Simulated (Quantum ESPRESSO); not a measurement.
How field gradients follow strain in CaZrF₆ (Fm-3m)

```
CELL_PARAMETERS angstrom
      0.00000     4.26835     4.26835
      4.26835     0.00000     4.26835
      4.26835     4.26835     0.00000
ATOMIC_POSITIONS crystal
  Ca 0.50000 0.50000 0.50000
  Zr 0.00000 0.00000 0.00000
  F  0.76381 0.23619 0.23619
  F  0.23619 0.76381 0.76381
  F  0.23619 0.76381 0.23619
  F  0.76381 0.23619 0.76381
  F  0.23619 0.23619 0.76381
  F  0.76381 0.76381 0.23619
```
Geometry: a computed entry of the Materials Project; it was not checked against measured cells. It is CaZrF6 in Fm-3m; whether this form has been observed was not checked. Stability against distortions was not tested. The run has no spin polarisation.

Isotropic strain: all lattice vectors are scaled together, so the volume changes by about three times as much; fractional positions kept.

Method: field gradients by the PAW reconstruction of the field gradient on a scalar-relativistic PBE ground state (a modified build of Quantum ESPRESSO, JTH datasets), 22.5 Ha, k-mesh 5×5×5 through Γ. Values are those of the named site's first atom. Cores are frozen. Against all-electron runs on small test molecules, this scheme's |Vzz| missed by −6 to +4 % (−29 % in KF) on F. Ca, Zr had no test against all-electron runs.

Unchanged cell: Vzz F (a.u.) = 0.429.

Problem. How do these values move along the path (lattice scale factor: 0.98, 0.99, 1.01, 1.02)?

Solution. 
| lattice scale factor | Vzz F (a.u.) |
|---|---|
| 0.98 | 0.327 |
| 0.99 | 0.379 |
| 1 | 0.429 |
| 1.01 | 0.477 |
| 1.02 | 0.523 |
